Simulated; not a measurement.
Data sheet: HfO2 (DFT)

HfO2:
```xyz
3
Lattice="0.0000 2.5223 2.5223 2.5223 0.0000 2.5223 2.5223 2.5223 0.0000" Properties=species:S:1:pos:R:3 pbc="T T T"
Hf     0.0000     0.0000     0.0000
O      3.7834     3.7834     3.7834
O      1.2611     1.2611     1.2611
```

Space group Fm-3m (No. 225), fluorite; conventional cell a = 5.0445 Å, b = 5.0445 Å, c = 5.0445 Å, α = 90.00°, β = 90.00°, γ = 90.00°.

Method: the unnamed program at the PBEsol level (PAW). Structure relaxed to zero pressure with the same functional. Other levels are named where they apply.

Cell and energy:

- Volume per atom = 10.70 Å³
- Density = 10.89 g/cm³
- Formation energy from the elements (no fitted shifts) = -3.45 eV/atom

Electronic structure:

Band gap: 3.69 eV (direct)
Valence-band maximum: at X
Conduction-band minimum: at X (3 equivalent valleys)
Electron effective mass: 0.70, 0.70, 1.1 mₑ (principal values)
Electron effective mass with spin–orbit coupling: 0.71, 0.71, 1.1 mₑ (principal values)
Hole effective mass: 0.28, 3.0, 3.0 mₑ (principal values)
Hole effective mass with spin–orbit coupling: 0.28, 3.0, 3.0 mₑ (principal values)
HSE06 gap on the PBEsol cell: 5.43 eV
Gap with spin–orbit coupling: 3.69 eV

Mechanics:

- Bulk modulus (Birch–Murnaghan fit): 264 GPa
- Pressure derivative B′: 4.2
- Elastic constants (relaxed ions, GPa): C11 = 576, C12 = 109, C44 = 69.8
- Mechanical stability: stable (all eigenvalues of C positive)
- Hill bulk and shear moduli: 265 and 116 GPa
- Young's modulus: 304 GPa
- Poisson's ratio: 0.31
- Debye temperature from the elastic constants: 493 K

Dielectric response:

- Electronic dielectric constant ε∞ (DFPT): 5.38
- Static dielectric constant ε0 (ions relaxed, cell fixed): 36.7
- Born charges (a third of the trace): Hf +5.56, O -2.78 e

Phonons:

- Highest zone-centre frequency (without LO–TO term) = 580 cm^-1
- Zone-centre stability = no imaginary mode at Γ
- Dynamical stability on the path = unstable, down to 164i cm⁻¹

This is a known high-temperature phase of the composition, computed here at zero pressure and temperature. The PBEsol relaxation kept the symmetry of its start. The run is not spin-polarised. The references are the lowest solids computed at this level, not always the standard phases (solids in place of the gases). Scalar-relativistic: spin–orbit coupling is off unless named, which matters more the heavier the elements.

Potentials: the earlier of the program's two PAW sets. The files were generated under PBE; for other functionals the program regenerates the frozen cores, and for LDA and PBEsol the local potential too.
